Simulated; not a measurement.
A relaxation computed with an electronic-structure code, from input to last step.

```yaml
crystal:
  lattice:
    - [0.0, 3.730223158, -4.9806859658]
    - [0.0, 3.730223158, 4.9806859658]
    - [6.865811179, 0.0, 0.0]
  atoms:
    - { symbol: Ti, position: [0.9520579109, 0.2979420891, 0.6945842104] }
    - { symbol: Ti, position: [0.4520579109, 0.7979420891, 0.6945842104] }
    - { symbol: Ti, position: [0.0479420891, 0.7020579109, 0.3054157896] }
    - { symbol: Ti, position: [0.5479420891, 0.2020579109, 0.3054157896] }
    - { symbol: Ti, position: [0.9520579109, 0.7979420891, 0.8054157896] }
    - { symbol: Ti, position: [0.4520579109, 0.2979420891, 0.8054157896] }
    - { symbol: Ti, position: [0.0479420891, 0.2020579109, 0.1945842104] }
    - { symbol: Ti, position: [0.5479420891, 0.7020579109, 0.1945842104] }
    - { symbol: Si, position: [0.7111397846, 0.5388602154, 0.533090848] }
    - { symbol: Si, position: [0.2111397846, 0.0388602154, 0.533090848] }
    - { symbol: Pb, position: [0.2888602154, 0.4611397846, 0.466909152] }
    - { symbol: Si, position: [0.7888602154, 0.9611397846, 0.466909152] }
    - { symbol: Si, position: [0.2111397846, 0.5388602154, 0.966909152] }
    - { symbol: Si, position: [0.7111397846, 0.0388602154, 0.966909152] }
    - { symbol: Si, position: [0.7888602154, 0.4611397846, 0.033090848] }
    - { symbol: Pb, position: [0.2888602154, 0.9611397846, 0.033090848] }
basis:
  ecutwfc: 420
kpoints:
  mp_grid: { grid: [6, 6, 6] }
hamiltonian:
  xc: pbesol
scf:
  occupations: { method: gaussian, width: 0.1 }
output:
  forces: true
  stress: true
  eigenvalues: true
relax:
  adjacent_minimum: "off"
  f_tol: 0.015
  max_steps: 60
  cell: { stress_tol: 0.15 }
```

```bash
dft run input.yaml --threads 2 --pin off --max-ram 5120MiB --backend cpu --events-out ev --progress --plain --runs-dir out
```

The calculation used DFT PBEsol, scalar-relativistic, plane waves, PAW.

Of 8 frames 7 are shown, positions in Å and forces in eV/Å; the SCF threshold varies from step to step. Steps run on the plane waves of an earlier cell, with a Pulay correction in the pressure. The basis is chosen afresh for the last frame, the zero of the energies, and at times for earlier ones too; energy and pressure step there, also at an unchanged geometry.

```xyz
16
Lattice="0.0000 3.7302 -4.9807 0.0000 3.7302 4.9807 6.8658 0.0000 0.0000" Properties=species:S:1:pos:R:3:forces:R:3 pbc="T T T" step=1 free_energy_over_end_meV_per_atom=128.22 pressure_GPa=3.74
Ti    4.7689    4.6628   -3.2579    1.2271   -1.4277    1.1320
Ti    4.7689    4.6628    1.7227    0.5349    1.4239    0.5845
Ti    2.0969    2.7977    3.2579    0.4398   -1.2094    0.7718
Ti    2.0969    2.7977   -1.7227    0.8245    1.2134   -1.5600
Ti    5.5298    6.5279   -0.7676   -1.2271   -1.4277    1.1320
Ti    5.5298    2.7977   -0.7676   -0.5349    1.4239    0.5845
Ti    1.3360    0.9326    0.7676   -0.4398   -1.2094    0.7718
Ti    1.3360    4.6628    0.7676   -0.8245    1.2134   -1.5600
Si    3.6601    4.6628   -0.8581    0.5236    1.1984   -0.3362
Si    3.6601    0.9326   -0.8581    0.5720   -1.1982   -0.3608
Pb    3.2057    2.7977    0.8581   -0.5612    0.0160    0.5556
Si    3.2057    6.5279    0.8581   -0.2493   -0.0164   -0.7868
Si    6.6386    2.7977    1.6323   -0.5720   -1.1982   -0.3608
Si    6.6386    2.7977   -3.3484   -0.5236    1.1984   -0.3362
Si    0.2272    4.6628   -1.6323    0.2493   -0.0164   -0.7868
Pb    0.2272    4.6628    3.3484    0.5612    0.0160    0.5556
16
Lattice="0.0000 3.7867 -5.0482 0.0000 3.7883 5.0494 6.8311 0.0000 0.0000" Properties=species:S:1:pos:R:3:forces:R:3 pbc="T T T" step=2 free_energy_over_end_meV_per_atom=26.80 pressure_GPa=-0.95
Ti    4.7958    4.6264   -3.2195   -0.3123   -0.0230    0.2054
Ti    4.7754    4.8416    1.7887   -0.2913    0.2877   -0.0174
Ti    2.1102    2.7530    3.3625   -0.0681   -0.3562    0.2055
Ti    2.1876    2.9290   -1.8892    0.3610    0.3136   -0.2784
Ti    5.4508    6.5206   -0.6948    0.3123   -0.0230    0.2054
Ti    5.4713    2.9475   -0.7360    0.2913    0.2877   -0.0174
Ti    1.3054    0.8588    0.8378    0.0681   -0.3562    0.2055
Ti    1.2279    4.8231    0.6355   -0.3610    0.3136   -0.2784
Si    3.6729    4.7839   -0.8624    0.0236   -0.0147    0.1463
Si    3.6774    0.8972   -0.8802    0.2955   -0.2364    0.0916
Pb    3.1623    2.8423    0.9065   -0.3392    0.0941    0.0687
Si    3.1798    6.6266    0.7984   -0.1268   -0.0650   -0.4216
Si    6.5692    2.7913    1.6445   -0.2955   -0.2364    0.0916
Si    6.5738    2.8898   -3.3871   -0.0236   -0.0147    0.1463
Si    0.2358    4.7325   -1.7263    0.1268   -0.0650   -0.4216
Pb    0.2532    4.7364    3.4312    0.3392    0.0941    0.0687
16
Lattice="0.0000 3.8527 -5.1175 0.0000 3.7854 5.0671 6.6579 0.0000 0.0000" Properties=species:S:1:pos:R:3:forces:R:3 pbc="T T T" step=3 free_energy_over_end_meV_per_atom=5.01 pressure_GPa=0.06
Ti    4.5959    4.6774   -3.2422   -0.2168    0.1119   -0.0176
Ti    4.6006    4.9055    1.7898   -0.1396    0.0416    0.0180
Ti    2.0747    2.6943    3.3954    0.0341   -0.0471   -0.1520
Ti    2.2309    3.0052   -1.9921   -0.0448    0.1111    0.0694
Ti    5.3909    6.5702   -0.7087    0.2168    0.1119   -0.0176
Ti    5.3862    3.0128   -0.7437    0.1396    0.0416    0.0180
Ti    1.2542    0.8016    0.8618   -0.0341   -0.0471   -0.1520
Ti    1.0980    4.8980    0.5414    0.0448    0.1111    0.0694
Si    3.6209    4.8347   -0.8658   -0.0291   -0.1232    0.2014
Si    3.6349    0.8885   -0.8655    0.1652   -0.0361    0.1104
Pb    3.0093    2.8808    0.8815   -0.1814    0.0374   -0.0927
Si    3.0836    6.6661    0.6974   -0.0183   -0.0955   -0.1369
Si    6.3520    2.7812    1.6681   -0.1652   -0.0361    0.1104
Si    6.3659    2.9420   -3.3994    0.0291   -0.1232    0.2014
Si    0.2453    4.7734   -1.8361    0.0183   -0.0955   -0.1369
Pb    0.3197    4.7736    3.4150    0.1814    0.0374   -0.0927
16
Lattice="0.0000 3.8900 -5.1666 0.0000 3.7729 5.0790 6.6026 0.0000 0.0000" Properties=species:S:1:pos:R:3:forces:R:3 pbc="T T T" step=4 free_energy_over_end_meV_per_atom=0.72 pressure_GPa=-0.16
Ti    4.5006    4.7189   -3.2667    0.0047    0.0397   -0.0525
Ti    4.5200    4.9169    1.7967    0.0174   -0.0532   -0.0042
Ti    2.0909    2.6582    3.3798    0.0382    0.0433   -0.0093
Ti    2.2362    3.0565   -2.0326   -0.0636   -0.0055   -0.0223
Ti    5.4034    6.6054   -0.7272   -0.0047    0.0397   -0.0525
Ti    5.3840    3.0305   -0.7428   -0.0174   -0.0532   -0.0042
Ti    1.2104    0.7718    0.8403   -0.0382    0.0433   -0.0093
Ti    1.0651    4.9429    0.5069    0.0636   -0.0055   -0.0223
Si    3.6199    4.8507   -0.8603    0.0445   -0.0022    0.0935
Si    3.6491    0.8806   -0.8479    0.0057    0.0349    0.0190
Pb    2.9306    2.8914    0.8358   -0.0819   -0.0461   -0.0265
Si    3.0500    6.6785    0.6445    0.0034   -0.0109    0.0024
Si    6.2549    2.7671    1.6916   -0.0057    0.0349    0.0190
Si    6.2840    2.9642   -3.3997   -0.0445   -0.0022    0.0935
Si    0.2513    4.7921   -1.8950   -0.0034   -0.0109    0.0024
Pb    0.3707    4.7778    3.3753    0.0819   -0.0461   -0.0265
16
Lattice="0.0000 3.8895 -5.1618 0.0000 3.7716 5.0735 6.6032 0.0000 0.0000" Properties=species:S:1:pos:R:3:forces:R:3 pbc="T T T" step=5 free_energy_over_end_meV_per_atom=0.20 pressure_GPa=-0.01
Ti    4.4973    4.7291   -3.2670   -0.0018    0.0236   -0.0144
Ti    4.5182    4.9007    1.7959    0.0255   -0.0396    0.0069
Ti    2.1046    2.6517    3.3764   -0.0008   -0.0012    0.0080
Ti    2.2316    3.0686   -2.0352   -0.0258    0.0042   -0.0012
Ti    5.4075    6.6149   -0.7302    0.0018    0.0236   -0.0144
Ti    5.3865    3.0149   -0.7408   -0.0255   -0.0396    0.0069
Ti    1.1970    0.7659    0.8397    0.0008   -0.0012    0.0080
Ti    1.0700    4.9544    0.5016    0.0258    0.0042   -0.0012
Si    3.6334    4.8474   -0.8483    0.0315   -0.0033    0.0204
Si    3.6498    0.8828   -0.8449    0.0178    0.0199   -0.0136
Pb    2.9070    2.8860    0.8252    0.0036   -0.0061   -0.0162
Si    3.0543    6.6783    0.6445    0.0014    0.0027    0.0099
Si    6.2550    2.7686    1.6919   -0.0178    0.0199   -0.0136
Si    6.2714    2.9616   -3.3850   -0.0315   -0.0033    0.0204
Si    0.2472    4.7926   -1.8923   -0.0014    0.0027    0.0099
Pb    0.3946    4.7718    3.3619   -0.0036   -0.0061   -0.0162
16
Lattice="0.0000 3.8859 -5.1657 0.0000 3.7678 5.0772 6.6040 0.0000 0.0000" Properties=species:S:1:pos:R:3:forces:R:3 pbc="T T T" step=6 free_energy_over_end_meV_per_atom=0.10 pressure_GPa=-0.01
Ti    4.4947    4.7346   -3.2689    0.0010    0.0061   -0.0107
Ti    4.5225    4.8810    1.7964   -0.0017    0.0040    0.0160
Ti    2.1117    2.6433    3.3813   -0.0012   -0.0006   -0.0025
Ti    2.2290    3.0744   -2.0372   -0.0058    0.0072   -0.0052
Ti    5.4112    6.6185   -0.7303   -0.0010    0.0061   -0.0107
Ti    5.3834    2.9972   -0.7422    0.0017    0.0040    0.0160
Ti    1.1903    0.7594    0.8426    0.0012   -0.0006   -0.0025
Ti    1.0730    4.9582    0.5014    0.0058    0.0072   -0.0052
Si    3.6466    4.8422   -0.8436   -0.0131   -0.0045    0.0017
Si    3.6506    0.8846   -0.8507   -0.0005   -0.0031    0.0046
Pb    2.8965    2.8811    0.8203   -0.0064    0.0002    0.0001
Si    3.0606    6.6737    0.6484   -0.0115   -0.0092   -0.0040
Si    6.2554    2.7685    1.6879    0.0005   -0.0031    0.0046
Si    6.2594    2.9583   -3.3822    0.0131   -0.0045    0.0017
Si    0.2414    4.7898   -1.8902    0.0115   -0.0092   -0.0040
Pb    0.4054    4.7650    3.3589    0.0064    0.0002    0.0001
16
Lattice="0.0000 3.8914 -5.1646 0.0000 3.7707 5.0743 6.5997 0.0000 0.0000" Properties=species:S:1:pos:R:3:forces:R:3 pbc="T T T" step=8 free_energy_over_end_meV_per_atom=0.00 pressure_GPa=-0.01
Ti    4.4920    4.7408   -3.2714    0.0009   -0.0009   -0.0002
Ti    4.5189    4.8867    1.7962   -0.0026    0.0005   -0.0034
Ti    2.1098    2.6444    3.3795   -0.0032   -0.0014    0.0021
Ti    2.2267    3.0796   -2.0378   -0.0031    0.0039    0.0023
Ti    5.4076    6.6262   -0.7342   -0.0009   -0.0009   -0.0002
Ti    5.3807    3.0013   -0.7410    0.0026    0.0005   -0.0034
Ti    1.1901    0.7590    0.8424    0.0032   -0.0014    0.0021
Ti    1.0732    4.9650    0.4993    0.0031    0.0039    0.0023
Si    3.6435    4.8465   -0.8445   -0.0008    0.0097   -0.0001
Si    3.6481    0.8861   -0.8492   -0.0025   -0.0074    0.0060
Pb    2.8929    2.8848    0.8196    0.0005   -0.0024   -0.0022
Si    3.0583    6.6798    0.6461    0.0022   -0.0020   -0.0044
Si    6.2515    2.7714    1.6879    0.0025   -0.0074    0.0060
Si    6.2561    2.9612   -3.3816    0.0008    0.0097   -0.0001
Si    0.2415    4.7944   -1.8910   -0.0022   -0.0020   -0.0044
Pb    0.4069    4.7701    3.3567   -0.0005   -0.0024   -0.0022
```

It took 11 min on 2 threads of Intel(R) Xeon(R) Platinum 8488C (Sapphire Rapids), with other jobs on the host, peak memory 1.6 GiB.

Spin–orbit coupling is left out, which can shift energies with elements as heavy as these.